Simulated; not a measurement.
A run. Input:

Input:
```yaml
crystal:
  lattice:
    - [3.6084770571, 0.0, 0.0]
    - [0.0, 3.6084770571, 0.0]
    - [0.0, 0.0, 6.2181327174]
  atoms:
    - { symbol: Ni, position: [0.5, 0.5, 0.0] }
    - { symbol: Ni, position: [0.0, 0.0, 0.0] }
    - { symbol: Ge, position: [0.5, 0.0, 0.2441231143] }
    - { symbol: Ge, position: [0.0, 0.5, 0.7558768857] }
    - { symbol: Pd, position: [0.5, 0.0, 0.639900959] }
    - { symbol: Pd, position: [0.0, 0.5, 0.360099041] }
kpoints:
  mp_grid: { grid: [11, 11, 7] }
  band_path:
    path:
      - [[0.0, 0.0, 0.0], [0.0, 0.5, 0.0], [0.5, 0.5, 0.0], [0.0, 0.0, 0.0], [0.0, 0.0, 0.5], [0.0, 0.5, 0.5], [0.5, 0.5, 0.5], [0.0, 0.0, 0.5]]  # Γ-X-M-Γ-Z-R-A-Z
      - [[0.0, 0.5, 0.0], [0.0, 0.5, 0.5]]  # X-R
      - [[0.5, 0.5, 0.0], [0.5, 0.5, 0.5]]  # M-A
    npoints: 12
hamiltonian:
  xc: r2scan
  pseudopotentials: { kind: paw }
scf:
  n_extra_bands: 12
  convergence: { dr2_threshold: 0.0000000001 }
  occupations: { method: gaussian, width: 0.05 }
checkpoint: { write: metal.run }
output:
  forces: true
  stress: true
  eigenvalues: true
  cutoff_correction: 700 eV
  dos:
    e_range: [-15.0, 12.0]
    de: 0.05
    nscf_kmesh: { grid: [17, 17, 10] }
    projected: { site_lists: { cell: [Ge, Ni, Pd] } }
```

Output (shortened):

```
Pseudopotential: Ni, paw, valence charge 18
Pseudopotential: Ge, paw, valence charge 14
Pseudopotential: Pd, paw, valence charge 18
Functional definition: r2SCAN
Crystal: 6 atoms, lattice volume = 80.967 Å³
Basis set: ecut = 500 eV, 2087 PW (Γ), exchange–correlation on 108×108×192 points (64 copies of the dense FFT grid, shifted against one another)
Bands: 62, of which v1, the nominal top of the filled ones, is band 50 counted from 1 (49 counted from 0)
Symmetry: 16 space group operations
Space group: P4/nmm (ITA 129), of the structure as read, at distance tolerance 4.3e-5 Å
k-points: 84 of 847
SCF iter   1: F=—  HF=-34270.379460 eV  |F-HF|=—  |Δ(HF+E_count)|=         —  Δρ=2.48e-2  dr2=4.55e-1  dr2_τ=1.23e-1  ethr=1.77e-3  ⟨swp⟩=5.9  Hψ=19311  notcnv=0  defer=6
preconditioner: auto → Kerker (q_TF=auto, 2.826 Å⁻¹)
SCF iter   2: F=—  HF=-34270.548410 eV  |F-HF|=—  |Δ(HF+E_count)|=   1.69e-1  Δρ=2.42e-2  dr2=3.40e-1  dr2_τ=7.43e-3  ethr=4.55e-4  ⟨swp⟩=3.0  Hψ=8977  notcnv=0  defer=576
SCF iter   3: F=—  HF=-34270.515569 eV  |F-HF|=—  |Δ(HF+E_count)|=   3.28e-2  Δρ=9.90e-3  dr2=7.13e-2  dr2_τ=6.76e-4  ethr=3.40e-4  ⟨swp⟩=2.2  Hψ=6365  notcnv=0  defer=576
SCF iter   4: F=—  HF=-34270.510582 eV  |F-HF|=—  |Δ(HF+E_count)|=   4.99e-3  Δρ=2.06e-3  dr2=3.87e-3  dr2_τ=9.39e-5  ethr=7.13e-5  ⟨swp⟩=2.0  Hψ=6483  notcnv=0  defer=576
SCF iter   5: F=—  HF=-34270.510775 eV  |F-HF|=—  |Δ(HF+E_count)|=   1.93e-4  Δρ=1.73e-3  dr2=1.98e-3  dr2_τ=1.85e-5  ethr=3.87e-6  ⟨swp⟩=2.4  Hψ=7680  notcnv=0  defer=576
SCF iter   6: F=—  HF=-34270.511156 eV  |F-HF|=—  |Δ(HF+E_count)|=   3.81e-4  Δρ=1.37e-3  dr2=1.43e-3  dr2_τ=5.33e-6  ethr=1.98e-6  ⟨swp⟩=2.0  Hψ=7051  notcnv=0  defer=576
SCF iter   7: F=—  HF=-34270.511186 eV  |F-HF|=—  |Δ(HF+E_count)|=   2.95e-5  Δρ=8.87e-4  dr2=6.11e-4  dr2_τ=1.95e-6  ethr=1.43e-6  ⟨swp⟩=1.0  Hψ=4632  notcnv=0  defer=576
SCF iter   8: F=—  HF=-34270.511149 eV  |F-HF|=—  |Δ(HF+E_count)|=   3.64e-5  Δρ=1.26e-4  dr2=2.21e-5  dr2_τ=3.06e-7  ethr=6.11e-7  ⟨swp⟩=1.4  Hψ=4708  notcnv=0  defer=576
SCF iter  14: F=-34270.511149 eV  HF=-34270.511149 eV  |F-HF|=7.28e-12  |Δ(HF+E_count)|=  1.02e-10  Δρ=2.98e-7  dr2=6.53e-11  dr2_τ=8.10e-13  ethr=1.00e-12  ⟨swp⟩=4.0  Hψ=17925  notcnv=0
SCF 1 converged in 14 iterations: F = -34270.511149 eV  dr2 = 6.53e-11
NSCF: frozen V_eff on 111 k-points
NSCF: frozen V_eff on 270 k-points
SCF converged after 14 iterations
Free energy (F): -34270.511149 eV
Harris-Foulkes:  -34270.511149 eV  (|F-HF|=7.28e-12)
Internal energy: -34270.509623 eV  (E = F + TS)
E sigma→0 (E₀):  -34270.510386 eV
Entropy (-TS):   -0.001526 eV (-0.254 meV/atom)
Estimated correction to a cutoff of 700 eV: -0.018529 eV
Fermi energy:    17.889830 eV
--- Per-component energies (eV) ---
  E_band       = -1112.669090
  E_kinetic    = 1827.167160
  E_local      = -15480.156934  (includes V_loc(G=0)·N_el)
  E_nonlocal   = 2566.863108
  E_hartree    = 6620.476267
  E_xc         = -618.995803
  E_vxc        = -839.549039  (∫ρ·V_xc dr)
  E_paw        = -14911.960302  (= ΣΔE_a)
  E_vpaw       = -2487.854248  (= ΣTr[D̂ρ^β])
  E_aug_tail   = 0.000697  (compensation charges beyond the density's cutoff)
  E_vtau       = 59.906891  (kinetic-family band-sum trace: ∫τ·v_τ [+ j·A + Jᵃ·Aᵃ] dr)
  E_ewald      = -14270.227974
  E_core_change = -3.675842  (= ΣΔE_core)
  E_smearing   = -0.001526  (= −TS)
  E_closure    =  0.000000  (closes the sum)
  Σ components = -34270.511149   (vs F -34270.511149, Δ=0.00e0)
  [band-id]    e_kinetic+e_local+e_nonlocal+2·e_hartree+e_vxc+e_vpaw+e_augmentation_tail+e_vtau = -1112.669831   (vs E_band -1112.669090, Δ=-7.41e-4)
--- Forces (eV/Å), atoms counted from 1 ---
  atom   1  Ni     0.00000000     0.00000000     0.00000000
  atom   2  Ni     0.00000000     0.00000000     0.00000000
  atom   3  Ge     0.00000000     0.00000000     0.00026087
  atom   4  Ge     0.00000000     0.00000000    -0.00026087
  atom   5  Pd     0.00000000     0.00000000    -0.00095388
  atom   6  Pd     0.00000000     0.00000000     0.00095388
  max |Σ_I F_I| component: 0.00e0 eV/Å
--- Stress (GPa, compression-positive) ---
        0.005386       0.000000       0.000000
        0.000000       0.005386       0.000000
        0.000000       0.000000      -0.002773
  P = ⅓ Tr σ = 0.0027 GPa (0.027 kbar)
--- Band table (eV; the first three rows and the last of 84) ---
  k-point 0: bands = ["-89.2204", "-89.2033", "-69.6306", "-69.6227", "-48.1952", "-48.1952", "-48.1680", "-48.1492", "-48.1096", "-48.1096", "-34.6025", "-34.5699", "-34.5362", "-34.5362", "-34.4990", "-34.4990", "-7.7005", "-7.6944", "-7.6848", "-7.6809", …
  k-point 1: bands = ["-89.2204", "-89.2033", "-69.6306", "-69.6227", "-48.1952", "-48.1952", "-48.1680", "-48.1492", "-48.1096", "-48.1096", "-34.6025", "-34.5699", "-34.5362", "-34.5362", "-34.4990", "-34.4990", "-7.7003", "-7.6946", "-7.6846", "-7.6811", …
  k-point 2: bands = ["-89.2204", "-89.2033", "-69.6306", "-69.6227", "-48.1952", "-48.1952", "-48.1679", "-48.1492", "-48.1096", "-48.1096", "-34.6024", "-34.5700", "-34.5362", "-34.5362", "-34.4990", "-34.4990", "-7.6997", "-7.6951", "-7.6842", "-7.6815", …
  k-point 83: bands = ["-89.2119", "-89.2115", "-69.6261", "-69.6259", "-48.2052", "-48.2034", "-48.1586", "-48.1582", "-48.1036", "-48.1019", "-34.5857", "-34.5847", "-34.5498", "-34.5485", "-34.5027", "-34.5022", "-7.6910", "-7.6910", "-7.6764", "-7.6763", …
```

Cost: about 6 core-minutes (a rough figure) on shared cores.

The first step of the workflow began from a Materials Project structure, measured or hypothetical; the Crystallography Open Database copy checked does not list it. Its standing as an ambient phase is unchecked. The r²SCAN relaxation kept the symmetry of its start; its stability against distortions is not shown here. No spin polarisation was allowed. Scalar-relativistic: spin–orbit coupling is off unless named, which matters more the heavier the elements.

Potentials: the later of the program's two PAW sets.

The program is a plane-wave DFT code.
